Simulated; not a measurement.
Energy against volume for TiPbO3 (tetragonal-perovskite type, space group P4mm)

TiPbO$_{3}$ (tetragonal-perovskite type, space group P4mm)

```
TiPbO3
1.0
    3.84192     0.00000     0.00000
    0.00000     3.84192     0.00000
    0.00000     0.00000     4.48707
Ti Pb O
1 1 3
Direct
  0.50000   0.50000   0.47506
  0.00000   0.00000   0.02361
  0.50000   0.50000   0.86311
  0.50000   0.00000   0.37211
  0.00000   0.50000   0.37211
```

This relaxed cell (volume V₀) is scaled evenly in all directions, its shape held. The atoms relax within the cell's symmetry.

Computed with r2SCAN (plane waves to 500 eV, PAW, scalar-relativistic). k mesh 9×9×8 (Γ-centred), Fermi-Dirac smearing 0.05 eV. Energies are smeared free energies. Stress and pressure are positive under compression. Some relaxations began with atoms very close together and may have settled on another branch. With the shape held, the modulus is that of even scaling; a crystal free to change shape is softer. Spin-orbit coupling is left out, though Pb is heavy. TiPbO3 is run without spin polarisation. TiPbO3 was relaxed with its symmetry unable to fall. The zero of ΔE is the relaxed starting cell.

```
V (Å³/atom)  ΔE (meV/atom)  P (GPa)
-----------  -------------  -------
11.922                55.2     15.0
12.186                33.6     11.2
12.451                18.0      7.8
12.716                 7.6      4.8
12.981                 1.8      2.2
13.246                 0.0      0.0
13.511                 1.7     -2.0
13.776                 6.4     -3.7
14.041                13.7     -5.2
14.306                23.3     -6.4
14.571                34.8     -7.5
```

Summary:

```
Item                                                                           Value
---------------------------------------------------------------------  -------------
Pressure at the smallest volume                                             15.0 GPa
Energy cost of the largest compression                                 55.2 meV/atom
Energy cost of the largest expansion                                   34.8 meV/atom
Bulk modulus at fixed cell shape B₀ (third-order Birch-Murnaghan fit)        105 GPa
Pressure derivative B₀′ (fit)                                                    5.9
Equilibrium volume of the fit                                          13.25 Å³/atom
Pressure for 5 % compression (fit)                                           6.3 GPa
```

The 11 points together took roughly 22 core-minutes.

(A scan under strain: stresses follow from slopes of the energy per volume, elastic moduli from its curvatures.)
